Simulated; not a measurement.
SiRu:
```
CELL_PARAMETERS angstrom
      4.70471     0.00000     0.00000
      0.00000     4.70471     0.00000
      0.00000     0.00000     4.70471
ATOMIC_POSITIONS crystal
  Si 0.16241 0.33759 0.66241
  Si 0.33759 0.66241 0.16241
  Si 0.66241 0.16241 0.33759
  Si 0.83759 0.83759 0.83759
  Ru 0.87056 0.62944 0.37056
  Ru 0.62944 0.37056 0.87056
  Ru 0.37056 0.87056 0.62944
  Ru 0.12944 0.12944 0.12944
```

This is the r²SCAN-relaxed structure. Tensor components refer to the Cartesian frame of this cell.

### Question
All from r²SCAN (plane waves, PAW), unless another level is named. Estimate the band gap.

### Answer
0.29 eV (indirect).

### Question
Next, the smallest direct gap on the standard path?

### Answer
0.41 eV.

### Question
Next, the conduction-band minimum?

### Answer
off the standard path, at k = (0.000, 0.208, 0.315).

Space group P2_13. Symmetry was held in the r²SCAN relaxation. No spin polarisation was allowed. Spin–orbit coupling is left out wherever it is not named.

Potentials: the later of the program's two PAW sets.
